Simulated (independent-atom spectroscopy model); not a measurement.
Ga₂O₃: photoelectron survey

Material: Ga₂O₃, density 5.88 g/cm³ (nominal value). Simulated survey. Each area is atoms × Dirac-Hartree-Slater cross section × dipole angular factor (unpolarised light) × TPP-2M mean free path, with flat transmission and tabulated elemental binding energies, so there are no chemical shifts. The TPP-2M gap parameter is 4.8 eV. Listed are full shells bound by more than 14 eV, with kinetic energy above 150 eV and area above 1 % of the strongest (a doublet is listed only if both partners pass the cuts on binding and kinetic energy, and then whole if its stronger partner passes 1 %); Auger lines and the 2s levels of N, O and F are left out, and shallow levels are bands in real solids.

Input settings:

```yaml
task: "xps"
elements: ["Ga", "O"]
counts: [2, 3]
density: 5.88   # g/cm^3
photon_energy: 1486.7   # eV
source_analyser_angle: 60   # deg
valence_electrons: 24
tpp_gap_parameter: 4.8   # eV
```

Conditions: photon energy 1486.7 eV, 60° between source and analyser.

```tsv
binding energy (eV)	assignment	relative intensity
18.7	Ga 3d	13.4
100.0	Ga 3p3/2	25.9
103.5	Ga 3p1/2	13.4
159.5	Ga 3s	13.9
532.0	O 1s	41.4
1116.4	Ga 2p3/2	100.0
1143.2	Ga 2p1/2	49.1
1299.0	Ga 2s	20.4
```

Q: How do the shares of the listed intensity compare with the atomic fractions?

A: Ga: 85.1 % of the intensity, 40.0 % of the atoms; O: 14.9 % of the intensity, 60.0 % of the atoms. Subshell cross sections and mean free paths differ from peak to peak.
